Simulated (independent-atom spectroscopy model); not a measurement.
**Angle-resolved photoemission from 0.53 nm Ta on Si**

Model calculation of the angle-resolved photoelectron peak ratio of a uniform film on a substrate, with effective attenuation lengths from TPP-2M inelastic mean free paths (nominal band gaps) corrected for elastic scattering by the single-scattering albedo, Dirac-Hartree-Slater cross sections, magic-angle geometry in the dipole approximation. Angles are from the surface normal. Film Ta (14.89 g/cm³) on Si (2.33 g/cm³), photon energy 1253.6 eV, peaks Ta 4d5/2 (film) and Si 2s (substrate).

Attenuation lengths: 1.34 nm for the film peak in the film, 1.42 nm for the substrate peak in the film and 2.33 nm in the substrate.

The ratio is R = R∞·[1 − exp(−d/(L_f cos θ))]/exp(−d/(L_s cos θ)), with L_f and L_s the first two lengths and R∞ = 5.128 the ratio of the bulk signals, which holds the third.

```csv
emission angle (°),film/substrate ratio
0,2.43
10,2.48
20,2.62
30,2.89
40,3.36
45,3.72
50,4.21
55,4.89
```
